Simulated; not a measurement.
The end point of a relaxation of Ge. These are PBEsol (plane waves to 420 eV, PAW, scalar-relativistic) values and carry that method's errors.

```xyz
2
Lattice="-2.5589 2.5598 1.4007 2.5589 -2.5598 1.4007 2.5589 2.5598 -1.4007" Properties=species:S:1:pos:R:3 pbc="T T T"
Ge     2.5589    -1.2799     1.0520
Ge     0.0000     3.8398     0.3487
```

Determine the symmetry and give the standard cell with its independent sites.

Space group I4₁/amd, origin choice 1 (No. 141); a = b = 5.119 Å, c = 2.801 Å, α = β = γ = 90.00°

| atom | site | symmetry | x | y | z |
|---|---|---|---|---|---|
| Ge | 4b | -4m2 | 0.0000 | 0.0000 | 0.5000 |

This is the AFLOW prototype A_tI4_141_a (A5, as in Sn).

Give the shortest distances between elements (the closest pairs, up to four, under 3.6 Å).

Ge–Ge 2.65 Å.

| Property | Result |
|---|---|
| Volume per atom | 18.35 Å³ |
| Band gap | no gap (metallic) |
| Density of states at the Fermi level | about 0.40 states/eV/atom (0.05 eV Fermi–Dirac broadening, 19×19×19 k-mesh) |

No spin polarisation in the result.

The run could not lose the symmetry of its start.

It was reached from a disturbed copy of a Pmma (No. 51) cell, against which it lies -0.02 eV/atom.

The relaxed structure has the type that Ge is known to take under pressure; here it was relaxed at zero pressure, from a generated start.
